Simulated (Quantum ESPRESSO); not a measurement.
**Electric field gradients in NbN**

```
CELL_PARAMETERS angstrom
      2.97205     0.00000     0.00000
     -1.48603     2.57387     0.00000
      0.00000     0.00000     2.89967
ATOMIC_POSITIONS crystal
  Nb 0.66667 0.33333 0.50000
  N  0.33333 0.66667 0.00000
```
Geometry: a computed entry of the Materials Project; it was not checked against measured cells. It is NbN in P-6m2; whether this form has been observed was not checked. Stability against distortions was not tested. The run has no spin polarisation.

Computed: field gradients by a PBE PAW density (pw.x of a modified build of Quantum ESPRESSO, JTH datasets) with the all-electron reconstruction of Petrilli and co-workers, 25 Ha, k-mesh 15×15×14 through Γ.

```json
[
 {"site": "Nb (atom 1)", "site symmetry": "-6m2", "Vzz (a.u.)": "0.051", "η_Q": "0.00", "∣C_Q∣ (MHz)": "3.80 (⁹³Nb)"},
 {"site": "N (atom 2)", "site symmetry": "-6m2", "Vzz (a.u.)": "under 0.02", "η_Q": "–", "∣C_Q∣ (MHz)": "under 0.096 (¹⁴N)"}
]
```

Quadrupole moments taken as inputs (sizes, barn, from the tables of PySCF and pymatgen): ⁹³Nb 0.32, ¹⁴N 0.0204.

Convention: |Vzz| is the largest principal value, η_Q = (Vxx − Vyy)/Vzz, |C_Q| = |eQVzz/h|. Cores are frozen. Nb had no test against all-electron runs. The run is metallic or nearly gapless at this level (smeared occupations), so gradients converge slowly with the k-mesh. Static lattice: thermal averaging is not included.
